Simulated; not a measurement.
## Calculated Sn-119 Mössbauer parameters for BAs with Sn replacing As

Cell: a supercell of BAs (zinc blende type, F-43m) built from an entry of the Crystallography Open Database (COD), with the ions relaxed around the defect (PBE).

Space group R3m:H (No. 160); a = 10.1335, c = 24.8220 Å, γ = 120.00°.

```csv
site,Wyckoff,site symmetry,x,y,z
B1,3a,3m,0.0000,0.0000,0.0054
B2,9b,.m,0.1182,0.8818,0.8873
B3,9b,.m,0.2219,0.7781,0.7776
B5,9b,.m,0.2222,0.1111,0.7779
B6,18c,1,0.3336,0.9999,0.6665
B9,9b,.m,0.4438,0.2219,0.5556
B14,3a,3m,0.0000,0.0000,0.6666
B15,9b,.m,0.1113,0.8887,0.5555
B18,9b,.m,0.2222,0.1111,0.4443
B27,3a,3m,0.0000,0.0000,0.3332
Sn,3a,3m,0.0000,0.0000,0.9163
As29,9b,.m,0.1119,0.8881,0.8053
As30,9b,.m,0.2222,0.7778,0.6948
As32,9b,.m,0.2224,0.1112,0.6944
As33,18c,1,0.3343,0.0019,0.5830
As36,9b,.m,0.4445,0.2222,0.4721
As41,3a,3m,0.0000,0.0000,0.5832
As42,9b,.m,0.1111,0.8889,0.4722
As45,9b,.m,0.2222,0.1111,0.3610
As54,3a,3m,0.0000,0.0000,0.2498
```

One atom of each set is listed; the run and its k-mesh use a cell of 54 atoms with edges of 10.13, 10.13, 10.13 Å.

The numbers come from a DFT calculation (PBE, plane waves and PAW, scalar-relativistic, collinear spin, 420 eV cutoff, Γ-centred 2×2×2 k-points, Fermi–Dirac smearing 0.01 eV). Start moments as typed (μB): 1 on each Sn, none on the rest.

Isomer shifts (against SnO₂) follow from the electron density at the nucleus, δ = α(ρ − ρ₀), with α = 0.099 mm s⁻¹ a₀³ and ρ₀ = 183191.44 a₀⁻³ from a line fitted to 8 measured compounds at this level of theory (rms miss 0.12 mm/s). ΔE_Q = ½eQV_zz(1 + η²/3)^½ with Q = -0.132 b for the 23.9 keV state.

Task: Where do the absorption lines lie?

Result: Sn (1 atom a cell): δ = 1.45, |ΔE_Q| = 0.39 mm/s, a doublet at 1.25 and 1.64 mm/s.

The defect repeats with the cell of 54 atoms, so it feels its images: sites between two images don't show the values beside a lone defect, and zeros or small values of η there can come from the images' arrangement. The centre was started off its lattice site, so that it could distort. The defect cell has no gap above 0.1 eV on its mesh, so the values can hang on the smearing and the k-mesh. Without spin–orbit coupling (the program notes it for Sn) the gradients can shift by some per cent, and by up to a factor of two, as the program warns. The run lost most of its start moments on Sn; a state with other moments may lie lower.

The relaxation (4 steps) took 4.8 min of wall time (19 min of CPU time) and 5 GiB at its peak, on 4 threads of Arm Neoverse V1 (aarch64; 8 cores open to the job, memory cap 10.0 GiB, no GPU), a shared host with a load of 0.4 a core.
